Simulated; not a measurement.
# Bi2Te2Pb4S5, one structure, two calculations

Cell: a COD entry (perhaps calculated rather than measured) whose atoms were relaxed with PBE, the cell held.

Space group R-3m:H (No. 166); a = 4.2448, c = 71.4594 Å, γ = 120.00°.

```
site  Wyckoff  site symmetry       x       y       z
  Bi       6c             3m  0.0000  0.0000  0.5464
  Te       6c             3m  0.0000  0.0000  0.8545
 Pb5       6c             3m  0.0000  0.0000  0.9281
 Pb7       6c             3m  0.0000  0.0000  0.3094
  S9       6c             3m  0.0000  0.0000  0.2376
 S11       6c             3m  0.0000  0.0000  0.6188
 S13       3a            -3m  0.0000  0.0000  0.0000
```

One atom of each set is listed; the run and its k-mesh use a cell of 13 atoms with edges of 23.95, 23.95, 23.95 Å.

First run. All values are calculated (DFT, PBE, plane waves and PAW, scalar-relativistic, 420 eV cutoff, Γ-centred 8×8×8 k-points, Fermi–Dirac smearing 0.02 eV), not measured.

| site | V_zz (10²¹ V/m²) | η |
| --- | --- | --- |
| Bi | -0.55 | 0.00 |
| Te | 1.58 | 0.00 |
| Pb5 | 0.43 | 0.00 |
| Pb7 | 0.33 | 0.00 |
| S9 | 0.25 | 0.00 |
| S11 | -0.19 | 0.00 |
| S13 | -0.21 | 0.00 |

Second run. The same atoms and settings, except that the functional is r2SCAN and the cutoff is 500 eV.

Question: What does the second run give?

Answer: 

| site | V_zz | η | change of V_zz |
| --- | --- | --- | --- |
| Bi | -0.44 | 0.00 | +0.11 |
| Te | 0.92 | 0.00 | -0.66 |
| Pb5 | 0.42 | 0.00 | -0.01 |
| Pb7 | 0.33 | 0.00 | 0.00 |
| S9 | 0.18 | 0.00 | -0.07 |
| S11 | -0.21 | 0.00 | -0.02 |
| S13 | -0.22 | 0.00 | -0.01 |

The largest change of V_zz is on Te, from 1.58 to 0.92. In per cent, |V_zz| changes by -21 on Bi, -42 on Te (all sites that start above 0.5).

Spin–orbit coupling is left out, which by the program's warning shifts gradients at and beside heavy atoms such as Bi and Pb by some per cent, and by up to a factor of two.
For the first run: With a gap of 0.4 eV on this mesh, small gradients can still move by 0.1 × 10²¹ V/m² or more as the k-mesh gets denser.
For the second run: With a gap of 0.7 eV on this mesh, small gradients can still move by 0.1 × 10²¹ V/m² or more as the k-mesh gets denser.

Of two timed runs behind this (inputs of 13 atoms), the shorter took 11 min of wall time and the longer 15 min, on one thread of Arm Neoverse N1. Launch command: `dft run input.yaml --threads 1 --pin off --max-ram 3072MiB --backend cpu --events-out ev --progress --plain --runs-dir out`. The hosts were shared, so the times are rough. The program was a development build.
